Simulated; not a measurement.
La₃In, a known structure type with other elements, at an estimated volume

```xyz
4
Lattice="5.1024 0.0000 0.0000 0.0000 5.1024 0.0000 0.0000 0.0000 5.1024" Properties=species:S:1:pos:R:3 pbc="T T T"
In    0.0000    0.0000    0.0000
La    0.0000    2.5512    2.5512
La    2.5512    0.0000    2.5512
La    2.5512    2.5512    0.0000
```

Level: r2SCAN, no spin polarisation; 500 eV; 7×7×7 Γ-centred mesh; cold occupations (width 0.298 eV); the program, fixed geometry.

- Formation energy: -0.39 eV an atom against the elements' usual phases (free molecules for gases, crystals otherwise, with no correction for O₂ or N₂), so it is bound against them; other compounds may still compete. Relaxing would lower it.
- Stress: The pressure is -0.7 GPa (compression positive), so with the atoms held at these fractions the cell would first shrink.
- Charges: Bader charges in e: La +0.58, In -1.74. In the mean La gives up most and In takes most.
- Electronic structure: It is a metal, with about 5.1 states/eV a cell as the mean within 0.25 eV of the Fermi level, mostly La d (76 %).
- Contacts: In–La at 3.61 Å: least valence density 0.12 e/Å³ and ELF 0.25 there. La–La at 3.61 Å: least valence density 0.10 e/Å³ and ELF 0.09 there. Both are smooth PAW fields, read partly inside the augmentation spheres.

Origin: a known structure type with other elements, at an estimated volume, so it need not be a known compound. Caveats: many states at the Fermi level without spin polarisation, so a magnetic state may lie lower; wide smearing; f levels without a U or exact exchange are poorly placed.

The run behind this (4 atoms in its input) took 25 s of wall time on one thread (processor not recorded). The command was `dft run input.yaml --threads 1 --pin off --max-ram 2560MiB --backend cpu --events-out ev --progress --plain --runs-dir out`. The program was a development build.
